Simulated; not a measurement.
Relaxed Mg2Si (antifluorite type, space group Fm-3m):

```yaml
crystal:
  lattice:
    - [0.00000, 6.36484, 6.36484]
    - [3.18242, 0.00000, 3.18242]
    - [3.18242, 3.18242, 0.00000]
  atoms:
    - { symbol: Si, position: [0.00000, 0.00000, 0.00000] }
    - { symbol: Si, position: [0.50000, 0.00000, 0.00000] }
    - { symbol: Mg, position: [0.12500, 0.25000, 0.25000] }
    - { symbol: Mg, position: [0.62500, 0.25000, 0.25000] }
    - { symbol: Mg, position: [0.37500, 0.75000, 0.75000] }
    - { symbol: Mg, position: [0.87500, 0.75000, 0.75000] }
```

In each cell atom 5 (Mg, nearest neighbour Si at 2.756 Å; its periodic images, 4.5 Å or more away, move with it) moves by s·(-0.577, -0.577, 0.577) (towards the nearest neighbour), the rest being held.

The numbers are results of PBE (plane waves to 420 eV, PAW, scalar-relativistic), not measurements. k mesh 7×7×7 (Γ-centred), Fermi-Dirac smearing 0.05 eV. The energy includes the smearing's −TS. Mg2Si was relaxed with its symmetry unable to fall. ΔE is measured from the undisplaced structure.

Successive frames, forces in eV/Å:

| frame | ΔE (eV/cell) | F on Si1 | F on Si2 | F on Mg3 | F on Mg4 | F on Mg5 | F on Mg6 |
|---|---|---|---|---|---|---|---|
| s = -0.224 Å | 0.0889 | (0.079, -0.053, -0.079) | (0.125, 0.259, -0.125) | (0.074, 0.086, -0.074) | (0.141, 0.129, -0.141) | (-0.444, -0.383, 0.444) | (0.024, -0.038, -0.024) |
| s = -0.168 Å | 0.0519 | (0.060, -0.039, -0.060) | (0.111, 0.211, -0.111) | (0.053, 0.070, -0.053) | (0.109, 0.093, -0.109) | (-0.352, -0.306, 0.352) | (0.018, -0.029, -0.018) |
| s = -0.112 Å | 0.0240 | (0.041, -0.025, -0.041) | (0.087, 0.153, -0.087) | (0.034, 0.051, -0.034) | (0.075, 0.059, -0.075) | (-0.248, -0.217, 0.248) | (0.012, -0.020, -0.012) |

Question: What are the energy and the forces in the next frame, s = -0.056 Å?

Answer: ΔE (eV/cell) = 0.0062.

| atom | Fx | Fy | Fz |
|---|---|---|---|
| Si1 | 0.020 | -0.012 | -0.020 |
| Si2 | 0.050 | 0.083 | -0.050 |
| Mg3 | 0.016 | 0.027 | -0.016 |
| Mg4 | 0.038 | 0.028 | -0.038 |
| Mg5 | -0.131 | -0.116 | 0.131 |
| Mg6 | 0.006 | -0.010 | -0.006 |

(A displaced cell: forces are minus the slopes of the energy, force constants its curvatures, and phonons follow from these.)
